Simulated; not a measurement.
A run. Input:

Input:
```yaml
crystal:
  lattice:
    - [-2.6057260536, 2.6057260536, 5.1885005532]
    - [2.6057260536, -2.6057260536, 5.1885005532]
    - [2.6057260536, 2.6057260536, -5.1885005532]
  atoms:
    - { symbol: Cu, position: [0.0, 0.0, 0.0] }
    - { symbol: Cu, position: [0.75, 0.25, 0.5] }
    - { symbol: Zn, position: [0.25, 0.75, 0.5] }
    - { symbol: Ge, position: [0.5, 0.5, 0.0] }
    - { symbol: S, position: [0.6310828828, 0.6212052124, 0.5003062763] }
    - { symbol: S, position: [0.1208989361, 0.1307766065, 0.4996937237] }
    - { symbol: S, position: [0.3787947876, 0.8791010639, 0.0098776704] }
    - { symbol: S, position: [0.8692233935, 0.3689171172, 0.9901223296] }
kpoints:
  mp_grid: { grid: [8, 8, 8] }
basis: { xc_grid: 2 }
hamiltonian:
  xc: lda
  pseudopotentials: { kind: paw }
scf:
  occupations: { method: gaussian, width: 0.01 }
relax:
  f_tol: 0.002
  max_steps: 60
  cell: { stress_tol: 0.015 }
output: { eigenvalues: true }
```

Output (shortened):

```
Pseudopotential: Cu, paw, valence charge 19
Pseudopotential: Zn, paw, valence charge 12
Pseudopotential: Ge, paw, valence charge 14
Pseudopotential: S, paw, valence charge 6
Functional definition: SPW92
Crystal: 8 atoms, lattice volume = 140.916 Å³
Basis set: ecut = 420 eV, 2793 PW (Γ), exchange–correlation on 90×90×90 points (8 copies of the dense FFT grid, shifted against one another)
Bands: 53, of which v1, the nominal top of the filled ones, is band 44 counted from 1 (43 counted from 0)
Symmetry: 4 space group operations
Space group: I-4 (ITA 82), of the structure as read, at distance tolerance 5.2e-5 Å
k-points: 78 of 512 (time reversal used)
SCF iter   1: F=—  HF=-24055.524984 eV  |F-HF|=—  |Δ(HF+E_count)|=         —  Δρ=1.19e-2  dr2=1.15e-1  ethr=1.77e-3  ⟨swp⟩=6.3  Hψ=16287  notcnv=0
preconditioner: auto → Resta (q_TF=auto, 2.522 Å⁻¹)
SCF iter   2: F=—  HF=-24055.522609 eV  |F-HF|=—  |Δ(HF+E_count)|=   2.38e-3  Δρ=1.01e-2  dr2=1.07e-1  ethr=1.31e-4  ⟨swp⟩=2.1  Hψ=8606  notcnv=0  defer=290
SCF iter   3: F=—  HF=-24055.498997 eV  |F-HF|=—  |Δ(HF+E_count)|=   2.36e-2  Δρ=3.78e-3  dr2=1.18e-2  ethr=1.22e-4  ⟨swp⟩=2.0  Hψ=5572  notcnv=0  defer=290
SCF iter   4: F=—  HF=-24055.496230 eV  |F-HF|=—  |Δ(HF+E_count)|=   2.77e-3  Δρ=1.01e-3  dr2=7.40e-4  ethr=1.34e-5  ⟨swp⟩=3.0  Hψ=7232  notcnv=0  defer=286
SCF iter   5: F=—  HF=-24055.495959 eV  |F-HF|=—  |Δ(HF+E_count)|=   2.71e-4  Δρ=2.84e-4  dr2=8.68e-5  ethr=8.41e-7  ⟨swp⟩=2.0  Hψ=6306  notcnv=0  defer=286
SCF iter   6: F=—  HF=-24055.495986 eV  |F-HF|=—  |Δ(HF+E_count)|=   2.61e-5  Δρ=2.25e-4  dr2=5.09e-5  ethr=9.86e-8  ⟨swp⟩=2.0  Hψ=5878  notcnv=0  defer=286
SCF iter   7: F=—  HF=-24055.495979 eV  |F-HF|=—  |Δ(HF+E_count)|=   6.58e-6  Δρ=8.91e-5  dr2=8.93e-6  ethr=5.78e-8  ⟨swp⟩=2.0  Hψ=5117  notcnv=0  defer=286
SCF iter   8: F=—  HF=-24055.495978 eV  |F-HF|=—  |Δ(HF+E_count)|=   5.85e-7  Δρ=3.45e-5  dr2=1.53e-6  ethr=1.02e-8  ⟨swp⟩=2.4  Hψ=5710  notcnv=0  defer=286
SCF iter  10: F=-24055.495979 eV  HF=-24055.495979 eV  |F-HF|=1.74e-8  |Δ(HF+E_count)|=   2.00e-8  Δρ=5.11e-6  dr2=3.01e-8  ethr=1.14e-10  ⟨swp⟩=9.0  Hψ=15968  notcnv=0
SCF 1 converged in 10 iterations: F = -24055.495979 eV  dr2 = 3.01e-8
relax step   1: F+E_penalty+E_count = -24055.49597858 eV  Δ(F+E_penalty+E_count) = +0.000e0 eV  max|allowed force component| = 9.179e-4 eV/Å  Δτ_max = 0.0000 Å  P = +0.000 GPa  Ω = 140.916 Å³  (10 SCF iters, dr2 threshold 1.00e-7 eV, accepted)
Crystal: 8 atoms, lattice volume = 140.916 Å³
iter 1 solved again at ethr=1.31e-7 eV; its pass at ethr=3.10e-3 eV (dr2=1.15e-4 eV) is discarded
SCF iter   1: F=—  HF=-24055.495950 eV  |F-HF|=—  |Δ(HF+E_count)|=         —  Δρ=4.98e-6  dr2=2.92e-8  ethr=1.31e-7  ⟨swp⟩=3.1  Hψ=27515  notcnv=0
preconditioner: auto → Resta (q_TF=auto, 2.522 Å⁻¹)
SCF iter   2: F=—  HF=-24055.495979 eV  |F-HF|=—  |Δ(HF+E_count)|=   2.88e-5  Δρ=4.69e-6  dr2=1.92e-8  ethr=3.32e-11  ⟨swp⟩=2.9  Hψ=8182  notcnv=0
SCF iter   3: F=—  HF=-24055.495979 eV  |F-HF|=—  |Δ(HF+E_count)|=   3.03e-9  Δρ=2.08e-6  dr2=5.99e-9  ethr=2.18e-11  ⟨swp⟩=2.0  Hψ=7488  notcnv=0
SCF iter   4: F=—  HF=-24055.495979 eV  |F-HF|=—  |Δ(HF+E_count)|=   1.02e-9  Δρ=8.99e-7  dr2=9.98e-10  ethr=6.80e-12  ⟨swp⟩=2.7  Hψ=6395  notcnv=0
SCF iter   5: F=—  HF=-24055.495979 eV  |F-HF|=—  |Δ(HF+E_count)|=  1.02e-10  Δρ=6.09e-7  dr2=3.87e-10  ethr=1.13e-12  ⟨swp⟩=2.0  Hψ=6942  notcnv=0
SCF iter   6: F=—  HF=-24055.495979 eV  |F-HF|=—  |Δ(HF+E_count)|=  1.09e-11  Δρ=4.00e-7  dr2=1.71e-10  ethr=1.00e-12  ⟨swp⟩=2.0  Hψ=4962  notcnv=0
SCF iter   7: F=—  HF=-24055.495979 eV  |F-HF|=—  |Δ(HF+E_count)|=  1.82e-11  Δρ=1.52e-7  dr2=2.40e-11  ethr=1.00e-12  ⟨swp⟩=1.0  Hψ=4134  notcnv=0
SCF iter   8: F=-24055.495979 eV  HF=-24055.495979 eV  |F-HF|=7.28e-12  |Δ(HF+E_count)|=  7.28e-12  Δρ=6.87e-8  dr2=4.55e-12  ethr=1.00e-12  ⟨swp⟩=4.0  Hψ=17502  notcnv=0
SCF 2 converged in 8 iterations: F = -24055.495979 eV  dr2 = 4.55e-12
relax step   2: F+E_penalty+E_count = -24055.49597859 eV  Δ(F+E_penalty+E_count) = -1.771e-8 eV  max|allowed force component| = 8.813e-4 eV/Å  Δτ_max = 0.0000 Å  P = +0.001 GPa  Ω = 140.916 Å³  stress off target by 8.32e-3 GPa  SCF on the basis re-selected at …
basis re-selected at this cell: Δ(F+E_penalty+E_count) = -1.771e-8 eV, ΔP = +0.000 GPa vs the last step
the relaxation is at rest under the 4 symmetry operations that the run kept from its start: a minimum is not shown …
SCF converged after 8 iterations
Free energy (F): -24055.495979 eV
Harris-Foulkes:  -24055.495979 eV  (|F-HF|=7.28e-12)
Internal energy: -24055.495979 eV  (E = F + TS)
E sigma→0 (E₀):  -24055.495979 eV
Fermi energy:    9.023963 eV
--- Per-component energies (eV) ---
  E_band       = -1106.367370
  E_kinetic    = 1279.795904
  E_local      = -15978.490106  (includes V_loc(G=0)·N_el)
  E_nonlocal   = 1955.422625
  E_hartree    = 6997.911762
  E_xc         = -775.845215
  E_vxc        = -703.296353  (∫ρ·V_xc dr)
  E_paw        = -9167.594368  (= ΣΔE_a)
  E_vpaw       = -1655.623297  (= ΣTr[D̂ρ^β])
  E_aug_tail   = 0.000217  (compensation charges beyond the density's cutoff)
  E_ewald      = -8371.674376
  E_core_change = 4.977578  (= ΣΔE_core)
  E_smearing   =  0.000000  (= −TS)
  E_closure    =  0.000000  (closes the sum)
  Σ components = -24055.495979   (vs F -24055.495979, Δ=0.00e0)
  [band-id]    e_kinetic+e_local+e_nonlocal+2·e_hartree+e_vxc+e_vpaw+e_augmentation_tail = -1106.367486   (vs E_band -1106.367370, Δ=-1.16e-4)
--- Forces (eV/Å), atoms counted from 1 ---
  atom   1  Cu     0.00000000     0.00000000     0.00000000
  atom   2  Cu     0.00000000     0.00000000     0.00000000
  atom   3  Zn     0.00000000     0.00000000     0.00000000
  atom   4  Ge     0.00000000     0.00000000     0.00000000
  atom   5  S     -0.00006884     0.00088132     0.00014421
  atom   6  S      0.00006884    -0.00088132     0.00014421
  atom   7  S      0.00088132     0.00006884    -0.00014421
  atom   8  S     -0.00088132    -0.00006884    -0.00014421
  max |Σ_I F_I| component: 3.77e-17 eV/Å
--- Stress (GPa, compression-positive) ---
       -0.003388       0.000000       0.000000
        0.000000      -0.003388       0.000000
        0.000000       0.000000       0.008323
  P = ⅓ Tr σ = 0.0005 GPa (0.005 kbar)
--- Band table (eV; the first three rows and the last of 78) ---
  k-point 0: bands = ["-102.6245", "-102.6111", "-60.5077", "-60.4721", "-60.4721", "-60.4375", "-60.4170", "-60.4170", "-17.0349", "-17.0334", "-17.0334", "-16.9899", "-16.9886", "-6.6505", "-4.6104", "-4.6045", "-4.6045", "-0.6155", "1.2014", "1.3006", …
  k-point 1: bands = ["-102.6245", "-102.6111", "-60.5077", "-60.4721", "-60.4721", "-60.4375", "-60.4170", "-60.4170", "-17.0349", "-17.0334", "-17.0334", "-16.9898", "-16.9886", "-6.5564", "-4.7108", "-4.6643", "-4.6094", "-0.5299", "1.2130", "1.2863", …
  k-point 2: bands = ["-102.6245", "-102.6111", "-60.5077", "-60.4721", "-60.4721", "-60.4375", "-60.4170", "-60.4170", "-17.0350", "-17.0334", "-17.0334", "-16.9897", "-16.9886", "-6.3001", "-4.9311", "-4.8009", "-4.6415", "-0.4075", "1.2093", "1.2776", …
  k-point 77: bands = ["-102.6245", "-102.6111", "-60.5077", "-60.4721", "-60.4721", "-60.4375", "-60.4170", "-60.4170", "-17.0349", "-17.0333", "-17.0333", "-16.9899", "-16.9886", "-6.1663", "-5.4175", "-4.6221", "-4.6221", "-0.4371", "1.1637", "1.2591", …
--- Relaxed structure (1 steps of the walk, 1 accepted, 1 SCFs on fresh bases) ---
  F+E_penalty+E_count = -24055.49597859 eV   max|allowed force component| = 8.813e-4 eV/Å   (the final SCF, on the basis selected at the relaxed cell)
  cell:  # Å, volume = 140.9157 Å³
    - [-2.6057260536, 2.6057260536, 5.1885005532]
    - [2.6057260536, -2.6057260536, 5.1885005532]
    - [2.6057260536, 2.6057260536, -5.1885005532]
  atoms:
    - { symbol: Cu, position: [0.0, 0.0, 0.0] }
    - { symbol: Cu, position: [0.7500000000000001, 0.24999999999999992, 0.5000000000000001] }
    - { symbol: Zn, position: [0.24999999999999992, 0.7500000000000001, 0.5000000000000001] }
    - { symbol: Ge, position: [0.49999999999999994, 0.49999999999999994, 0.0] }
    - { symbol: S, position: [0.6310828827999999, 0.6212052124, 0.5003062763] }
    - { symbol: S, position: [0.12089893610000005, 0.1307766065000001, 0.49969372370000004] }
    - { symbol: S, position: [0.37879478760000007, 0.8791010638999999, 0.00987767040000001] }
    - { symbol: S, position: [0.8692233935, 0.3689171172, 0.9901223296] }
```

Cost: around 2 core-minutes (rough) on shared cores.

The LDA relaxation kept the symmetry of its start. No spin polarisation was allowed. Spin–orbit coupling is left out wherever it is not named.

Potentials: the later of the program's two PAW sets.

The program is a plane-wave DFT code.
